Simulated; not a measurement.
SiC₃:
```cif
data_C3Si
_chemical_formula_sum 'C3 Si1'
_space_group_name_H-M_alt 'P-4m2'
_space_group_IT_number 115
_space_group_name_Hall 'P -4 -2'
_cell_length_a 2.80288
_cell_length_b 2.80288
_cell_length_c 4.11231
_cell_angle_alpha 90.000
_cell_angle_beta 90.000
_cell_angle_gamma 90.000
loop_
_atom_site_label
_atom_site_type_symbol
_atom_site_symmetry_multiplicity
_atom_site_Wyckoff_symbol
_atom_site_fract_x
_atom_site_fract_y
_atom_site_fract_z
_atom_site_occupancy
C1 C 1 a 0.00000 0.00000 0.00000 1
C2 C 2 g 0.50000 0.00000 0.21194 1
Si1 Si 1 c 0.50000 0.50000 0.50000 1
```

Relaxed at zero pressure with PBE in a plane-wave PAW code.

Task: The volume is raised by 9 % and shape and atoms relax at that volume. What pressure results, and how do the axes share the change?

Result: -19.9 GPa; a 3.2 %, b 3.2 %, c 2.3 %; the energy rises by 48 meV/atom.

Task: The gap sampled on the k-mesh is 1.37 eV before. And after?

Result: 1.54 eV.

Task: Give the new structure.

Result: 
Space group P-4m2 (No. 115); a = b = 2.8925 Å, c = 4.2088 Å, α = β = γ = 90.00°

```json
[
 {"atom": "C", "site": "1a", "symmetry": "-4m2", "x": "0.0000", "y": "0.0000", "z": "0.0000"},
 {"atom": "C", "site": "2g", "symmetry": "2mm.", "x": "0.5000", "y": "0.0000", "z": "0.2149"},
 {"atom": "Si", "site": "1c", "symmetry": "-4m2", "x": "0.5000", "y": "0.5000", "z": "0.5000"}
]
```

The phase is kept; no other phase was compared at this pressure.

The start of the workflow was typed in or built on a structure type; neither database checked (COD, Materials Project) lists it. Its standing as an ambient phase is unchecked. The cell was relaxed with PBE under the symmetry of its start; its stability against distortions is not shown here. Its formation energy is positive at this level, so the cell may be metastable or incomplete.

Potentials: the earlier of the program's two PAW sets.
